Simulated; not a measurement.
Input file for the program:

Input:
```yaml
crystal:
  lattice:
    - [2.2426895967, -3.7927441767, 0.0]
    - [2.2426895967, 3.7927441767, 0.0]
    - [0.0, 0.0, 4.5163362744]
  atoms:
    - { symbol: Ga, position: [0.6557150334, 0.3442849666, 0.4143929228] }
    - { symbol: Ga, position: [0.3442849666, 0.6557150334, 0.5856070772] }
    - { symbol: Ga, position: [0.8442849666, 0.1557150334, 0.9143929228] }
    - { symbol: Ga, position: [0.1557150334, 0.8442849666, 0.0856070772] }
kpoints:
  mp_grid: { grid: [11, 11, 9] }
hamiltonian:
  xc: r2scan
  pseudopotentials: { kind: paw }
scf:
  occupations: { method: gaussian, width: 0.1 }
relax:
  f_tol: 0.01
  max_steps: 60
  cell: { stress_tol: 0.015 }
output: { eigenvalues: true }
```

Output (shortened):

```
Pseudopotential: Ga, paw, valence charge 13
Functional definition: r2SCAN
Crystal: 4 atoms, lattice volume = 76.831 Å³
Basis set: ecut = 500 eV, 1949 PW (Γ), exchange–correlation on 144×144×144 points (64 copies of the dense FFT grid, shifted against one another)
Bands: 32, of which v1, the nominal top of the filled ones, is band 26 counted from 1 (25 counted from 0)
Symmetry: 8 space group operations
Space group: Cmce (ITA 64), of the structure as read, at distance tolerance 4.3e-5 Å
k-points: 180 of 1089
SCF 1 converged in 7 iterations: F = -15161.072878 eV  dr2 = 5.48e-8
relax step   1: F+E_penalty+E_count = -15161.07287813 eV  Δ(F+E_penalty+E_count) = +0.000e0 eV  max|allowed force component| = 3.457e-2 eV/Å  Δτ_max = 0.0000 Å  P = +0.018 GPa  Ω = 76.831 Å³  (7 SCF iters, dr2 threshold 1.00e-7 eV, accepted)
Crystal: 4 atoms, lattice volume = 76.816 Å³
SCF 2 converged in 5 iterations: F = -15161.073239 eV  dr2 = 4.11e-8
relax step   2: F+E_penalty+E_count = -15161.07323943 eV  Δ(F+E_penalty+E_count) = -3.613e-4 eV  max|allowed force component| = 5.259e-3 eV/Å  Δτ_max = 0.0027 Å  P = +0.033 GPa  Ω = 76.816 Å³  energy of the carried Pulay correction = +6.253e-6 eV  (5 SCF …
Crystal: 4 atoms, lattice volume = 76.860 Å³
SCF 3 converged in 6 iterations: F = -15161.073293 eV  dr2 = 7.41e-9
relax step   3: F+E_penalty+E_count = -15161.07329325 eV  Δ(F+E_penalty+E_count) = -5.382e-5 eV  max|allowed force component| = 1.759e-3 eV/Å  Δτ_max = 0.0025 Å  P = -0.008 GPa  Ω = 76.860 Å³  energy of the carried Pulay correction = -1.167e-5 eV  (6 SCF …
Crystal: 4 atoms, lattice volume = 76.845 Å³
Basis set: ecut = 500 eV, 1953 PW (Γ), exchange–correlation on 144×144×144 points (64 copies of the dense FFT grid, shifted against one another)
SCF 4 converged in 4 iterations: F = -15161.073298 eV  dr2 = 3.39e-9
relax step   4: F+E_penalty+E_count = -15161.07329849 eV  Δ(F+E_penalty+E_count) = -5.244e-6 eV  max|allowed force component| = 1.653e-3 eV/Å  Δτ_max = 0.0003 Å  P = +0.008 GPa  Ω = 76.845 Å³  energy of the carried Pulay correction = -5.554e-6 eV  (4 SCF …
Crystal: 4 atoms, lattice volume = 76.852 Å³
SCF 5 converged in 9 iterations: F = -15161.073300 eV  dr2 = 3.31e-12
relax step   5: F+E_penalty+E_count = -15161.07329986 eV  Δ(F+E_penalty+E_count) = -6.615e-6 eV  max|allowed force component| = 1.052e-4 eV/Å  Δτ_max = 0.0000 Å  P = -0.001 GPa  Ω = 76.852 Å³  energy of the carried Pulay correction = -8.688e-6 eV  (9 SCF iters, accepted)
Crystal: 4 atoms, lattice volume = 76.852 Å³
SCF 6 converged in 7 iterations: F = -15161.073322 eV  dr2 = 8.45e-13
relax step   6: F+E_penalty+E_count = -15161.07332170 eV  Δ(F+E_penalty+E_count) = -2.184e-5 eV  max|allowed force component| = 1.015e-4 eV/Å  Δτ_max = 0.0000 Å  P = -0.001 GPa  Ω = 76.852 Å³  stress off target by 3.67e-3 GPa  SCF on the basis re-selected at …
SCF converged after 7 iterations
Free energy (F): -15161.073322 eV
Harris-Foulkes:  -15161.073322 eV  (|F-HF|=3.64e-12)
Internal energy: -15161.069455 eV  (E = F + TS)
E sigma→0 (E₀):  -15161.071388 eV
Entropy (-TS):   -0.003867 eV (-0.967 meV/atom)
Fermi energy:    9.181573 eV
--- Per-component energies (eV) ---
  E_band       = -197.166326
  E_kinetic    = 459.837651
  E_local      = -7554.526163  (includes V_loc(G=0)·N_el)
  E_nonlocal   = 1698.970018
  E_hartree    = 3553.624356
  E_xc         = -250.443467
  E_vxc        = -239.913261  (∫ρ·V_xc dr)
  E_paw        = -8005.116112  (= ΣΔE_a)
  E_vpaw       = -1681.858379  (= ΣTr[D̂ρ^β])
  E_aug_tail   = -0.000180  (compensation charges beyond the density's cutoff)
  E_vtau       = 13.075377  (kinetic-family band-sum trace: ∫τ·v_τ [+ j·A + Jᵃ·Aᵃ] dr)
  E_ewald      = -5060.803279
  E_core_change = -2.612279  (= ΣΔE_core)
  E_smearing   = -0.003867  (= −TS)
  E_closure    =  0.000000  (closes the sum)
  Σ components = -15161.073322   (vs F -15161.073322, Δ=0.00e0)
--- Forces (eV/Å), atoms counted from 1 ---
  atom   1  Ga     0.00000000     0.00010148     0.00005338
  atom   2  Ga     0.00000000    -0.00010148    -0.00005338
  atom   3  Ga     0.00000000    -0.00010148     0.00005338
  atom   4  Ga     0.00000000     0.00010148    -0.00005338
  max |Σ_I F_I| component: 1.39e-17 eV/Å
--- Stress (GPa, compression-positive) ---
       -0.003669       0.000000       0.000000
        0.000000       0.001831       0.000000
        0.000000       0.000000       0.000035
  P = ⅓ Tr σ = -0.0006 GPa (-0.006 kbar)
--- Band table (eV; the first three rows and the last of 180) ---
  k-point 0: bands = ["-6.5080", "-6.4957", "-6.4553", "-6.4428", "-6.4267", "-6.4032", "-6.3303", "-6.2783", "-6.2492", "-6.2250", "-6.2182", "-6.2125", "-6.1954", "-6.1615", "-6.1294", "-6.0786", "-6.0171", "-6.0166", "-5.9788", "-5.8951", "-2.5312", …
  k-point 1: bands = ["-6.5018", "-6.5012", "-6.4504", "-6.4499", "-6.4263", "-6.3975", "-6.3321", "-6.3044", "-6.2377", "-6.2338", "-6.2236", "-6.2016", "-6.1812", "-6.1531", "-6.1432", "-6.0664", "-6.0170", "-6.0155", "-5.9800", "-5.8994", "-2.4348", …
  k-point 2: bands = ["-6.5060", "-6.4815", "-6.4626", "-6.4536", "-6.4248", "-6.3936", "-6.3380", "-6.3153", "-6.2694", "-6.2671", "-6.1917", "-6.1788", "-6.1661", "-6.1493", "-6.1422", "-6.0459", "-6.0162", "-6.0137", "-5.9840", "-5.9125", "-2.1455", …
  k-point 179: bands = ["-6.5334", "-6.5134", "-6.4452", "-6.4349", "-6.4341", "-6.4176", "-6.3852", "-6.3566", "-6.2660", "-6.2299", "-6.1701", "-6.1644", "-6.1168", "-6.1117", "-6.1019", "-6.0846", "-6.0165", "-6.0022", "-5.9681", "-5.9520", "0.6982", …
--- Relaxed structure (5 steps of the walk, 4 accepted, 1 SCFs on fresh bases) ---
  F+E_penalty+E_count = -15161.07332170 eV   max|allowed force component| = 1.015e-4 eV/Å   (the final SCF, on the basis selected at the relaxed cell)
  cell:  # Å, volume = 76.8523 Å³
    - [2.2360065268849865, -3.797674167256449, 0.0]
    - [2.2360065268849865, 3.797674167256449, 0.0]
    - [0.0, 0.0, 4.525184520243759]
  atoms:
    - { symbol: Ga, position: [0.6560172717634816, 0.3439827282365184, 0.41536214733157845] }
    - { symbol: Ga, position: [0.3439827282365184, 0.6560172717634816, 0.5846378526684216] }
    - { symbol: Ga, position: [0.8439827282365184, 0.15601727176348162, 0.9153621473315784] }
    - { symbol: Ga, position: [0.15601727176348162, 0.8439827282365184, 0.08463785266842154] }
```

Cost: very roughly 4 core-minutes on shared cores.

Symmetry was held in the r²SCAN relaxation. Spin–orbit coupling is left out wherever it is not named.

Potentials: the later of the program's two PAW sets.

The program is a plane-wave DFT code.
